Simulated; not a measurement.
Sn (beta-Sn type, space group I4_1/amd)

```
CELL_PARAMETERS angstrom
     -2.97355     2.97355     1.60610
      2.97355    -2.97355     1.60610
      2.97355     2.97355    -1.60610
ATOMIC_POSITIONS crystal
  Sn 0.75000 0.25000 0.50000
  Sn 0.00000 0.00000 0.00000
```

In each cell atom 1 (Sn, nearest neighbour Sn at 3.080 Å; its periodic images, 3.21 Å or more away, move with it) moves by s·(1.000, 0.000, 0.000) (along Cartesian x), the rest being held.

The numbers are results of PBE (plane waves to 420 eV, PAW, scalar-relativistic), not measurements. k mesh 13×13×13 (Γ-centred), Fermi-Dirac smearing 0.05 eV. E stands for the smeared free energy. With partly filled bands, energies and forces of such displacements shift with the k mesh and the smearing. Sn was relaxed with its symmetry unable to fall. The PAW data are the program's earlier set. ΔE is measured from the undisplaced structure. The last digit holds for this mesh only.

```tsv
s (Å)	ΔE (meV/cell)
-0.310	170.7
-0.248	withheld
-0.186	57.4
-0.124	25.0
-0.062	6.2
0.000	0.0
0.062	6.2
0.124	25.0
0.186	57.4
0.248	withheld
0.310	170.7
```

Task: Fit an even polynomial form (powers 2, 4) to the given rows and predict ΔE at s = 0.248.

Result: Least squares on the 9 given rows: ΔE = (1595)·s² + (1891)·s⁴, in meV/cell with s in Å; root-mean-square residual 0.04 meV/cell. At 0.248 the fit gives 105.3 meV/cell; the calculation gives 105.0 meV/cell, so the interpolation is off by 0.3 (+0.3 %). The quadratic term alone would give 98.1 meV/cell.

(For displaced atoms, the force is minus the slope of the energy, and its curvature is a force constant, which sets phonon frequencies.)
